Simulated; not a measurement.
# Which starts lead to the lowest Sc₅As₃ cell?

Level of theory: DFT PBE, scalar-relativistic, plane waves, PAW. Each cell gets a short relaxation within its symmetry: 420 eV, a coarse mesh through Γ, smearing of 0.2 eV, at most 16 steps to 0.08 eV/Å and 0.8 GPa. No spin polarisation. Energies are free energies per atom, good to about 0.1 eV/atom between metallic cells, end volumes are rough, and groups of ends are read at 0.1 Å.

The candidates are structure types from databases with the species swapped, cells proposed by chemical analogy and random cells on Wyckoff sites, with guessed sizes.

```csv
#,made from,sites,V start (Å³/atom)
1,proposed by analogy (P6_3/mcm),"Sc 6g, 4d; As 6g",19.5
2,random sites (P6/mmm),"Sc 2c, 3g; As 3f",25.2
3,random sites (Im-3m),"Sc 8c, 2a; As 6b",22.7
4,proposed by analogy (P-3m1),"Sc 2d, 1a, 2d; As 1b, 2d",19.5
5,Zn5Pd3 cell (P4/mmm),"Sc 2g, 2g, 1c; As 2h, 1d",19.5
6,Ti3Al5 cell (P4/mmm),"Sc 4i, 1a; As 1b, 1c, 1d",21.4
7,Yb3Ge5 cell (P-62m),"Sc 2c, 3f; As 3g",22.1
8,random sites (F-43m),"Sc 4c, 16e; As 4d, 4b, 4a",20.8
9,random sites (P6mm),"Sc 3c, 2b; As 1a, 2b",21.9
10,Ti3Pd5 cell (P4/mmm),"Sc 2g, 1a, 2h; As 2h, 1b",21.3
11,random sites (F-43m),"Sc 4a, 16e; As 4b, 4c, 4d",20.0
12,proposed by analogy (I4/mcm),"Sc 4c, 16l; As 8h, 4a",19.4
13,random sites (R-3m),"Sc 9d, 3a, 3b; As 9e",24.4
14,random sites (R-3m),"Sc 6c, 9e; As 9d",22.4
15,Ti3Al5 cell (Pmmm),"Sc 1c, 1a, 1f, 2s; As 2r, 1h",21.4
16,proposed by analogy (I4/mcm),"Sc 16k, 4b; As 4a, 8h",19.5
17,Ga3Pt5 cell (Cmmm),"Sc 2b, 4e, 4h; As 2a, 4j",17.9
18,Li3Mg5 cell (I4/mmm),"Sc 8f, 2a; As 4c, 2b",27.3
19,random sites (Pm-3m),"Sc 3c, 1b, 1a; As 3d",21.4
20,random sites (F-43m),"Sc 4d, 16e; As 4b, 4c, 4a",20.4
21,Yb3Si5 cell (P-62m),"Sc 2d, 3g; As 3f",24.5
```

Question: Which candidates end lowest after the short relaxation, and how do the others rank?

Answer: The lowest end has space group P6_3/mcm (No. 193) and 19.4 Å³/atom; only candidate 1 reaches it. The lowest start before relaxing, candidate 1, is that one. 1 other end lies within 0.1 eV/atom of it, so the top isn't resolved yet.

| # | E start (eV/atom) | E end (eV/atom) | end group | V end (Å³/atom) | finished | same end as |
| --- | --- | --- | --- | --- | --- | --- |
| 1 | 0.01 | 0.00 | P6_3/mcm | 19.4 | yes | - |
| 12 | 0.17 | 0.09 | I4/mcm | 19.9 | yes | - |
| 16 | 0.15 | 0.12 | I4/mcm | 19.6 | yes | - |
| 4 | 0.41 | 0.19 | P-3m1 | 23.0 | yes | - |
| 17 | 0.42 | 0.22 | Cmmm | 20.3 | yes | - |
| 15 | 0.55 | 0.24 | Pmmm | 20.1 | yes | - |
| 10 | 0.41 | 0.31 | P4/mmm | 19.9 | yes | - |
| 5 | 0.46 | 0.33 | P4/mmm | 20.5 | yes | - |
| 6 | 0.64 | 0.46 | P4/mmm | 20.3 | yes | - |
| 7 | 1.10 | 0.49 | P-62m | 20.3 | yes | - |
| 21 | 1.47 | 0.49 | P-62m | 20.3 | yes | 7 |
| 18 | 0.90 | 0.51 | I4/mmm | 19.8 | yes | - |
| 3 | 0.59 | 0.51 | Im-3m | 19.9 | yes | - |
| 19 | 0.53 | 0.53 | Pm-3m | 21.9 | yes | - |
| 13 | 0.79 | 0.53 | R-3m | 21.5 | yes | - |
| 14 | 2.68 | 0.77 | R-3m | 24.9 | stopped early | - |
| 2 | 3.20 | 0.96 | P6/mmm | 44.0 | yes | - |
| 9 | 7.20 | 1.04 | P6mm | 29.9 | yes | - |
| 8 | 4.95 | 2.00 | F-43m | 43.0 | yes | - |
| 11 | 6.11 | 2.00 | F-43m | 44.2 | yes | 8 |
| 20 | 5.97 | 2.62 | F-43m | 36.4 | yes | - |

Energies count from the lowest end; groups are read at 0.1 Å. Cells stopped early, at the step cap or the time limit, are upper bounds. Ends are matched loosely, so a merged end can be a slightly distorted copy, and ends listed apart can be strained forms of one structure.

A magnetic state wasn't ruled out in cells without spin, among them I4/mcm at 19.9 Å³/atom. The runs shown took about 14 CPU minutes on Intel(R) Xeon(R) 6975P-C (Granite Rapids), a shared host. Some types were kept out of the candidates beforehand, so the set may lack a known form.
